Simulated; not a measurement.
An input:

Input:
```yaml
crystal:
  lattice:
    - [-1.5775, 1.5775, 1.5775]
    - [1.5775, -1.5775, 1.5775]
    - [1.5775, 1.5775, -1.5775]
  atoms:
    - { symbol: W, position: [0.0, 0.0, 0.0] }
kpoints:
  mp_grid: { grid: [15, 15, 15] }
hamiltonian:
  xc: r2scan
  pseudopotentials: { kind: paw }
scf:
  occupations: { method: gaussian, width: 0.1 }
relax:
  f_tol: 0.02
  max_steps: 150
  cell: {}
output: { eigenvalues: true }
```

Problem. How many symmetry operations and irreducible k-points will the run report?

Solution. 48 operations, 120 of 3375 k-points.

Problem. With a cutoff of 500 eV, how many plane waves at Γ?

Solution. 381.

It took around 13 core-seconds (rough) on shared server cores.

Space group Im-3m (bcc (W type)). The r²SCAN relaxation kept the symmetry of its start. The run is not spin-polarised. Spin–orbit coupling is left out wherever it is not named.

Potentials: the later of the program's two PAW sets.

The program is a plane-wave DFT code.
